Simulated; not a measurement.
In the unnamed program at the PBE level (PAW), CoIrN$_{2}$ in the trigonal phase (R-3m; Co on 3b, Ir on 3a, N on 6c) relaxes to a = 2.734 Å, c = 18.298 Å. Co has 6 nearest neighbours from 1.93 Å (octahedral); Ir has 2 nearest neighbours from 1.94 Å (linear). Against the elements it lies at 387 meV/atom, with no fitted shifts.

Electronic character: metallic (no gap). The magnetic state found is non-magnetic (starting moments vanished).

The start of the workflow was typed in or built on a structure type; neither database checked (COD, Materials Project) lists it. Whether it is the stable phase at ambient conditions was not checked. The PBE relaxation kept the symmetry of its start; its stability against distortions is not shown here. The workflow began spin-polarised and lost its moments. Its formation energy is positive at this level, so the cell may be metastable or incomplete. The references are the lowest solids computed at this level, not always the standard phases (solids in place of the gases). Spin–orbit coupling is left out wherever it is not named.

Potentials: the later of the program's two PAW sets.
